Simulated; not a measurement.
A surface is cut from this relaxed crystal of TiO:

```cif
data_structure
_symmetry_space_group_name_H-M 'C2/m'
_symmetry_Int_Tables_number 12
_cell_length_a 9.3269
_cell_length_b 4.1659
_cell_length_c 5.8437
_cell_angle_alpha 90.000
_cell_angle_beta 107.337
_cell_angle_gamma 90.000
_cell_volume 216.74
loop_
_atom_site_label
_atom_site_type_symbol
_atom_site_symmetry_multiplicity
_atom_site_Wyckoff_symbol
_atom_site_fract_x
_atom_site_fract_y
_atom_site_fract_z
_atom_site_occupancy
Ti1 Ti 2 c 0.00000 0.00000 0.50000 1
Ti2 Ti 4 i 0.83785 0.50000 0.17331 1
Ti3 Ti 4 i 0.85100 0.50000 0.67479 1
O1 O 4 i 0.67142 0.50000 0.34415 1
O2 O 4 i 0.67265 0.50000 0.83149 1
O3 O 2 b 0.00000 0.50000 0.00000 1
```

Miller indices refer to the conventional cell of C2/m (No. 12), a = 9.327 Å, b = 4.166 Å, c = 5.844 Å, α = 90.00°, β = 107.34°, γ = 90.00°.

Consider the (101̅) slab of 12 planes, 10.2 Å thick with 15 Å of vacuum as cut; outer planes TiO (top) and TiO (bottom), all atoms relaxed.

Computed with DFT PBE, scalar-relativistic, plane waves, PAW. Settings: cutoff 420 eV, Γ-centred mesh 8×4×1 on the computed 40-atom cell, Gaussian smearing of 0.10 eV; no spin polarisation. A dipole correction removes the field between periodic images along c.

(1) Give the surface energy (mean of both faces).

(2) Give the work function.

(3) The top two planes lie 0.929 Å apart in the bulk. How does relaxation change this?

Spin polarisation was left out, and a magnetic state may lie lower.

Results:

(1) 1.70 J/m².

(2) 2.44 eV.

(3) The spacing becomes 0.987 Å (+6.3 %), and the top plane rumples by 0.382 Å.

Wall times, where recorded: PBE cell relaxation (10 atoms), 1.7 min on 2 threads; PBE single point (2 runs, 10 to 40 atoms), 9.6 s to 5 min each on 4 threads; PBE relaxation (40 atoms), 33 min on 4 threads. They ran on various Intel Xeon processors. The times give a sense of scale, and aren't a controlled comparison. The hosts were shared with other jobs. The program was a development build.
